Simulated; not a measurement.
Question: CsSnBr3 (cubic perovskite, Pm-3m) is relaxed with LDA (plane waves, PAW). What lattice parameters of the conventional cell result?

Answer: a = 5.654 Å.

Question: Is it a metal or does it have a gap at this level?

Answer: No gap at this level.

The LDA relaxation kept the symmetry of its start; of distortions, only those at the zone centre were tested. Spin–orbit coupling is left out wherever it is not named.

Potentials: the later of the program's two PAW sets.
